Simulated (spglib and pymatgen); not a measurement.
The cell below is in an arbitrary setting: basis, origin, orientation and order of atoms are not standard.

```yaml
crystal:
  lattice:
    - [-3.37815, -0.11771, 5.80231]
    - [5.39064, 2.42334, 3.18763]
    - [-5.45930, 1.86021, 0.74504]
  atoms:
    - { symbol: Hf, position: [0.07490, 0.94597, 0.90450] }
    - { symbol: Hf, position: [0.44990, 0.07097, 0.40450] }
    - { symbol: Hf, position: [0.57490, 0.19597, 0.90450] }
    - { symbol: Hf, position: [0.94990, 0.44597, 0.65450] }
    - { symbol: Hf, position: [0.19990, 0.69597, 0.15450] }
    - { symbol: Hf, position: [0.69990, 0.57097, 0.40450] }
    - { symbol: N, position: [0.45856, 0.68731, 0.27084] }
    - { symbol: N, position: [0.32490, 0.95463, 0.03816] }
    - { symbol: N, position: [0.69124, 0.32097, 0.53816] }
    - { symbol: N, position: [0.82490, 0.82097, 0.77084] }
    - { symbol: N, position: [0.82490, 0.82097, 0.27084] }
    - { symbol: N, position: [0.32490, 0.45463, 0.53816] }
    - { symbol: N, position: [0.95856, 0.18731, 0.77084] }
    - { symbol: N, position: [0.19124, 0.32097, 0.03816] }
```

**Question.** Determine the space group and list the independent atoms.

**Answer.** Cubic, point group -43m, Pearson symbol cI28; the primitive cell holds 14 atoms. Sites, in one of the equivalent choices of origin:

Space group I-43d (No. 220); a = 6.7151 Å, b = 6.7151 Å, c = 6.7151 Å, α = 90.00°, β = 90.00°, γ = 90.00°

```tsv
atom	site	symmetry	x	y	z
Hf	12b	-4..	0.1250	0.5000	0.2500
N	16c	.3.	0.1832	0.1832	0.1832
```

Structure: Materials Project mp-11660, relaxed with DFT. Analysis: spglib and pymatgen, 0.01 Å.
